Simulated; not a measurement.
A run. Input:

Input:
```yaml
crystal:
  lattice:
    - [7.5444606503, 1.8476481824, 0.0]
    - [-7.5444606503, 1.8476481824, 0.0]
    - [-3.5911937111, 0.0, 8.9435023797]
  atoms:
    - { symbol: Nb, position: [0.0, 0.0, 0.0] }
    - { symbol: Nb, position: [0.6382711726, 0.3617288274, 0.2893017804] }
    - { symbol: Nb, position: [0.3617288274, 0.6382711726, 0.7106982196] }
    - { symbol: Te, position: [0.6462401669, 0.3537598331, 0.0164929407] }
    - { symbol: Te, position: [0.3537598331, 0.6462401669, 0.9835070593] }
    - { symbol: Te, position: [0.2937435948, 0.7062564052, 0.3834881309] }
    - { symbol: Te, position: [0.7062564052, 0.2937435948, 0.6165118691] }
    - { symbol: Te, position: [0.9933882553, 0.0066117447, 0.6967328253] }
    - { symbol: Te, position: [0.0066117447, 0.9933882553, 0.3032671747] }
kpoints:
  mp_grid: { grid: [11, 11, 5] }
  band_path:
    path:
      - [[0.0, 0.0, 0.0], [0.2674117618, 0.2674117618, 0.0]]  # Γ-C
      - [[-0.2674117618, 0.7325882382, 0.0], [-0.5, 0.5, 0.0], [0.0, 0.0, 0.0], [-0.5, 0.5, 0.5], [-0.2572538616, 0.7427461384, 0.5]]  # C_2-Y_2-Γ-M_2-D
      - [[0.2572538616, 0.2572538616, 0.5], [0.0, 0.0, 0.5], [0.0, 0.0, 0.0]]  # D_2-A-Γ
      - [[0.0, 0.5, 0.5], [0.0, 0.0, 0.0], [0.0, 0.5, 0.0]]  # L_2-Γ-V_2
    npoints: 12
hamiltonian:
  xc: r2scan
  pseudopotentials: { paw: { folder: ./paw }, kind: paw }
scf:
  n_extra_bands: 18
  convergence: { dr2_threshold: 0.0000000001 }
  occupations: { method: gaussian, width: 0.05 }
checkpoint: { write: metal.run }
output:
  forces: true
  stress: true
  eigenvalues: true
  cutoff_correction: 700 eV
  dos:
    e_range: [-15.0, 12.0]
    de: 0.05
    nscf_kmesh: { grid: [17, 17, 7] }
    projected: { site_lists: { cell: [Nb, Te] } }
```

Output (shortened):

```
basis.fft_grid_basis auto: the FFT boxes are laid along the combinations [[1, 1, 0], [0, 1, 0], [0, 0, 1]] of the cell's own vectors, 3.695, 7.767 and 9.638 Å …
Pseudopotential: Nb, paw, valence charge 13
Pseudopotential: Te, paw, valence charge 16
Functional definition: r2SCAN
Crystal: 9 atoms, lattice volume = 249.336 Å³
Basis set: ecut = 500 eV, 6351 PW (Γ), FFT grids on a1+a2, a2, a3, exchange–correlation on 108×240×288 points (64 copies of the dense FFT grid, shifted against one another)
Bands: 86, of which v1, the nominal top of the filled ones, is band 68 counted from 1 (67 counted from 0)
Symmetry: 4 space group operations
Space group: C2/m (ITA 12), of the structure as read, at distance tolerance 6.3e-5 Å
k-points: 168 of 605
SCF iter   1: F=—  HF=-55667.526281 eV  |F-HF|=—  |Δ(HF+E_count)|=         —  Δρ=3.83e-2  dr2=1.94e1  dr2_τ=1.48e-1  ethr=3.10e-3  ⟨swp⟩=6.1  Hψ=54427  notcnv=0  defer=433
preconditioner: auto → LDOS
SCF iter   2: F=—  HF=-55667.368409 eV  |F-HF|=—  |Δ(HF+E_count)|=   1.58e-1  Δρ=3.67e-2  dr2=1.52e1  dr2_τ=3.81e-1  ethr=3.10e-3  ⟨swp⟩=4.5  Hψ=32030  notcnv=0  defer=1817
SCF iter   3: F=—  HF=-55665.236890 eV  |F-HF|=—  |Δ(HF+E_count)|=    2.13e0  Δρ=6.33e-3  dr2=1.54e-1  dr2_τ=8.13e-3  ethr=3.10e-3  ⟨swp⟩=3.6  Hψ=28467  notcnv=0  defer=1764
SCF iter   4: F=—  HF=-55665.241550 eV  |F-HF|=—  |Δ(HF+E_count)|=   4.66e-3  Δρ=2.42e-3  dr2=2.55e-2  dr2_τ=1.45e-3  ethr=1.14e-4  ⟨swp⟩=3.1  Hψ=27324  notcnv=0  defer=1742
SCF iter   5: F=—  HF=-55665.240801 eV  |F-HF|=—  |Δ(HF+E_count)|=   7.49e-4  Δρ=6.92e-4  dr2=1.37e-3  dr2_τ=6.63e-5  ethr=1.89e-5  ⟨swp⟩=2.0  Hψ=24215  notcnv=0  defer=1742
SCF iter   6: F=—  HF=-55665.241567 eV  |F-HF|=—  |Δ(HF+E_count)|=   7.66e-4  Δρ=2.12e-4  dr2=1.14e-4  dr2_τ=5.25e-6  ethr=1.01e-6  ⟨swp⟩=2.1  Hψ=18525  notcnv=0  defer=1742
SCF iter   7: F=—  HF=-55665.241649 eV  |F-HF|=—  |Δ(HF+E_count)|=   8.28e-5  Δρ=6.21e-5  dr2=8.15e-6  dr2_τ=7.16e-7  ethr=8.45e-8  ⟨swp⟩=2.0  Hψ=18424  notcnv=0  defer=1742
SCF iter   8: F=—  HF=-55665.241875 eV  |F-HF|=—  |Δ(HF+E_count)|=   2.26e-4  Δρ=1.67e-5  dr2=7.84e-7  dr2_τ=8.90e-8  ethr=6.04e-9  ⟨swp⟩=2.0  Hψ=24652  notcnv=0  defer=1742
SCF iter  13: F=-55665.241876 eV  HF=-55665.241876 eV  |F-HF|=7.28e-12  |Δ(HF+E_count)|=  5.82e-11  Δρ=6.54e-8  dr2=1.33e-11  dr2_τ=4.98e-13  ethr=1.00e-12  ⟨swp⟩=14.6  Hψ=76445  notcnv=0
SCF 1 converged in 13 iterations: F = -55665.241876 eV  dr2 = 1.33e-11
NSCF: frozen V_eff on 112 k-points
NSCF: frozen V_eff on 540 k-points
SCF converged after 13 iterations
Free energy (F): -55665.241876 eV
Harris-Foulkes:  -55665.241876 eV  (|F-HF|=7.28e-12)
Internal energy: -55665.237138 eV  (E = F + TS)
E sigma→0 (E₀):  -55665.239507 eV
Entropy (-TS):   -0.004739 eV (-0.527 meV/atom)
Estimated correction to a cutoff of 700 eV: -0.011441 eV
Fermi energy:    10.900759 eV
--- Per-component energies (eV) ---
  E_band       = -1946.393174
  E_kinetic    = 2142.808800
  E_local      = -12796.142795  (includes V_loc(G=0)·N_el)
  E_nonlocal   = 681.521405
  E_hartree    = 6037.400125
  E_xc         = -1155.385576
  E_vxc        = -1313.193201  (∫ρ·V_xc dr)
  E_paw        = -37476.564609  (= ΣΔE_a)
  E_vpaw       = -2816.248326  (= ΣTr[D̂ρ^β])
  E_aug_tail   = 0.000201  (compensation charges beyond the density's cutoff)
  E_vtau       = 80.060540  (kinetic-family band-sum trace: ∫τ·v_τ [+ j·A + Jᵃ·Aᵃ] dr)
  E_ewald      = -13100.006640
  E_core_change = 1.131951  (= ΣΔE_core)
  E_smearing   = -0.004739  (= −TS)
  E_closure    =  0.000000  (closes the sum)
  Σ components = -55665.241876   (vs F -55665.241876, Δ=0.00e0)
  [band-id]    e_kinetic+e_local+e_nonlocal+2·e_hartree+e_vxc+e_vpaw+e_augmentation_tail+e_vtau = -1946.393125   (vs E_band -1946.393174, Δ=4.90e-5)
--- Forces (eV/Å), atoms counted from 1 ---
  atom   1  Nb     0.00000000     0.00000000     0.00000000
  atom   2  Nb    -0.00086270     0.00000000    -0.00001098
  atom   3  Nb     0.00086270     0.00000000     0.00001098
  atom   4  Te     0.00092001     0.00000000     0.00100337
  atom   5  Te    -0.00092001     0.00000000    -0.00100337
  atom   6  Te     0.00034822     0.00000000     0.00102456
  atom   7  Te    -0.00034822     0.00000000    -0.00102456
  atom   8  Te    -0.00116714     0.00000000    -0.00017111
  atom   9  Te     0.00116714     0.00000000     0.00017111
  max |Σ_I F_I| component: 0.0 eV/Å
--- Stress (GPa, compression-positive) ---
       -0.004774       0.000000       0.003249
        0.000000      -0.007053       0.000000
        0.003249       0.000000       0.000293
  P = ⅓ Tr σ = -0.0038 GPa (-0.038 kbar)
--- Band table (eV; the first three rows and the last of 168) ---
  k-point 0: bands = ["-46.1595", "-46.1569", "-46.0948", "-26.6943", "-26.6941", "-26.6854", "-26.6845", "-26.6534", "-26.6521", "-26.6420", "-26.6419", "-26.6338", "-26.6337", "-26.6274", "-26.6274", "-26.6219", "-26.6210", "-26.6068", "-26.6065", …
  k-point 1: bands = ["-46.1595", "-46.1569", "-46.0948", "-26.6943", "-26.6941", "-26.6854", "-26.6845", "-26.6540", "-26.6515", "-26.6420", "-26.6419", "-26.6338", "-26.6336", "-26.6275", "-26.6273", "-26.6219", "-26.6210", "-26.6068", "-26.6068", …
  k-point 2: bands = ["-46.1594", "-46.1570", "-46.0948", "-26.6943", "-26.6941", "-26.6854", "-26.6845", "-26.6546", "-26.6510", "-26.6420", "-26.6419", "-26.6338", "-26.6336", "-26.6276", "-26.6273", "-26.6218", "-26.6210", "-26.6072", "-26.6069", …
  k-point 167: bands = ["-46.1594", "-46.1569", "-46.0948", "-26.6979", "-26.6906", "-26.6855", "-26.6843", "-26.6540", "-26.6515", "-26.6432", "-26.6409", "-26.6342", "-26.6331", "-26.6276", "-26.6272", "-26.6219", "-26.6209", "-26.6069", "-26.6068", …
```

Cost: very roughly 24 core-minutes on shared cores.

The workflow started from a Materials Project entry (that database holds measured and hypothetical structures alike); the Crystallography Open Database files this formula in space group No. 12, but the cells were not matched. Its standing as an ambient phase is unchecked. The cell was relaxed with r²SCAN under the symmetry of its start; whether a distortion lowers the energy is not shown. No spin polarisation was allowed. A crystal of weakly bound layers computed without a dispersion correction: the cell and the soft elastic constants depend strongly on that. With an odd number of electrons in the cell and no spin polarisation, the count alone makes it a metal. Spin–orbit coupling is left out wherever it is not named.

Potentials: the earlier of the program's two PAW sets. The files were generated under PBE; for other functionals the program regenerates the frozen cores, and for LDA and PBEsol the local potential too.

The program is a plane-wave DFT code.
